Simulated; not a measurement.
# How far is this Be2CdS2 from the hull?

These are results of an electronic-structure code, DFT PBE, scalar-relativistic, plane waves, PAW, not measurements. Settings: cutoff 420 eV, Γ-centred meshes spaced at most about 0.3 Å⁻¹, and about 0.25 Å⁻¹ or finer for metals (2π included), Gaussian smearing. No spin polarisation.

Formation energies are uncorrected and refer to the elements' standard structures at the same level.

All energies are static (0 K, no zero-point motion). No dispersion correction is applied, so the spacing and binding between layers, chains or molecules are poorly described (Be2CdS2 P-3m1). The reference form of S is held partly by dispersion forces, which this level lacks.

The competitors are the elements and 4 reference phases of this chemical system (from databases or known types: BeS, Cd2S, CdS, CdS2), relaxed at the same level; other known phases may be missing.

The candidate was reached from: MgAl2C2 type (P-3m1).

```
CELL_PARAMETERS angstrom
3.45028 0.00000 0.00000
-1.72514 2.98803 0.00000
0.00000 0.00000 10.26506
ATOMIC_POSITIONS crystal
Be 0.33333 0.66667 0.42263
Be 0.66667 0.33333 0.57737
Cd 0.00000 0.00000 0.00000
S 0.33333 0.66667 0.63715
S 0.66667 0.33333 0.36285
```

Q: Is it stable, and against what?

A: Not stable. Its formation energy is -0.688 eV/atom. The lowest competing mixture at this composition is this:

```csv
phase,space group,source,share of atoms,ΔE_f (eV/atom)
Cd,-,element,0.2000,-0.0060
BeS,F-43m (No. 216),COD,0.8000,-1.070
```

The lowest database cell of Cd (-0.0060) lies slightly below the reference, hence the non-zero entry.

The mixture lies at -0.857 eV/atom, and the candidate lies 169 meV/atom above it. The candidate matches no cell in the subsets of the Crystallography Open Database and the Materials Project at hand. It is metastable at best. Whether it is a true minimum wasn't tested by phonons.
